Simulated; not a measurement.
Input:

BeO:
```yaml
crystal:
  lattice:
    - [2.66480, 0.00000, 0.00000]
    - [-1.33240, 2.30779, 0.00000]
    - [0.00000, 0.00000, 4.32949]
  atoms:
    - { symbol: Be, position: [0.33333, 0.66667, 0.99998] }
    - { symbol: Be, position: [0.66667, 0.33333, 0.49998] }
    - { symbol: O, position: [0.33333, 0.66667, 0.37752] }
    - { symbol: O, position: [0.66667, 0.33333, 0.87752] }
```

This is the LDA-relaxed structure. x, y and z are the axes in which the lattice vectors are written.

**Question.** All from LDA (plane waves, PAW), unless another level is named. Predict the Hill bulk and shear moduli.

**Answer.** 232 and 163 GPa.

**Question.** Give the elastic constants (relaxed ions, GPa).

**Answer.** C11 = 463, C12 = 134, C13 = 95.8, C33 = 506, C44 = 145.

**Question.** Predict the highest zone-centre frequency (without LO–TO term).

**Answer.** 26.82 THz.

Space group P6_3mc (wurtzite). The LDA relaxation kept the symmetry of its start; phonons on a q-mesh show no instability.

Potentials: the earlier of the program's two PAW sets. The files were generated under PBE; for other functionals the program regenerates the frozen cores, and for LDA and PBEsol the local potential too.
